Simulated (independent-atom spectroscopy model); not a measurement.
**X-ray reflectivity of Nb₂O₅ / GaAs**

Calculated: specular X-ray reflectivity by Parratt recursion with Névot-Croce roughness and Henke factors; no beam divergence or background; θ is the grazing angle of incidence, not 2θ. Photon energy 6930.3 eV; layers from the top.

```
layer  density (g/cm³)  thickness (nm)  roughness of its top (nm)
Nb₂O₅             3.98            10.4                       0.28
 GaAs             5.32       substrate                       0.32
```

(θ (°), log₁₀ R): (0.100, -0.02), (0.150, -0.02), (0.200, -0.04), (0.250, -0.05), (0.300, -0.09), (0.350, -0.27), (0.400, -1.78), (0.450, -1.67), (0.500, -1.66), (0.550, -1.76), (0.600, -1.94), (0.650, -2.18), (0.700, -2.47), (0.750, -2.78), (0.800, -3.00), (0.850, -3.03), (0.900, -2.98), (0.950, -2.95), (1.000, -2.98), (1.050, -3.07), (1.100, -3.22), (1.150, -3.42), (1.200, -3.65), (1.250, -3.84), (1.300, -3.89), (1.350, -3.84), (1.400, -3.77), (1.450, -3.74), (1.500, -3.77), (1.550, -3.86), (1.600, -4.00), (1.650, -4.19), (1.700, -4.39), (1.750, -4.52), (1.800, -4.50), (1.850, -4.42), (1.900, -4.36), (1.950, -4.34), (2.000, -4.38), (2.050, -4.47), (2.100, -4.61), (2.150, -4.80), (2.200, -4.97), (2.250, -5.04), (2.300, -5.00), (2.350, -4.92), (2.400, -4.86), (2.450, -4.85), (2.500, -4.90), (2.550, -4.99), (2.600, -5.14), (2.650, -5.31), (2.700, -5.46), (2.750, -5.50), (2.800, -5.44), (2.850, -5.37), (2.900, -5.32), (2.950, -5.32), (3.000, -5.37), (3.050, -5.47)

The reflectivity stays below one half from 0.4° on. Away from its ends the grid shows 6 minima deeper than 0.02 in log₁₀ R, and log₁₀ R is -5.5 at 3.05°.
